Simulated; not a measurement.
**What DFT gives for RbBeH3**

```
Rb Be H
1.0
     3.66873    0.00000    0.00000
     0.00000    3.66873    0.00000
     0.00000    0.00000    3.66873
Rb Be H
1 1 3
Direct
  0.50000 0.50000 0.50000
  0.00000 0.00000 0.00000
  0.00000 0.00000 0.50000
  0.50000 0.00000 0.00000
  0.00000 0.50000 0.00000
```

Method: PBE, no spin polarisation; PAW, plane waves to 420 eV, 7×7×7 Γ-centred mesh, fermi-dirac occupations (width 0.1 eV), atoms fixed.

Task: Give the Bader charges.

Result: Bader charges in e: Rb +0.69, Be +1.51, H -0.73. In the mean Be gives up most and H takes most.

Task: What is the character of the valence top and the conduction bottom?

Result: Within 0.7 eV of the edges, the states project mainly on H s (94 %) below the gap and on Be s (80 %) above it.

Task: Is it stable against the elements?

Result: 0.14 eV an atom against the elements' usual phases (free molecules for gases, crystals otherwise, with no correction for O₂ or N₂), so at this geometry it isn't bound against them. Relaxing would lower it.

Task: Is the cell too large or too small?

Result: The pressure is 3.9 GPa (compression positive), so with the atoms held at these fractions the cell would first expand.

Task: What is the band gap?

Result: The gap is 0.39 eV, indirect (the least direct gap found is 3.31 eV).

Origin: a known structure type with other elements, at an estimated volume, so it need not be a known compound. Caveats: the mesh misses a band edge that the path finds.

Run time: the run behind this (5 atoms in its input, 3 SCF iterations) needed 29 s of wall time on one thread (processor not recorded). The program was a development build.
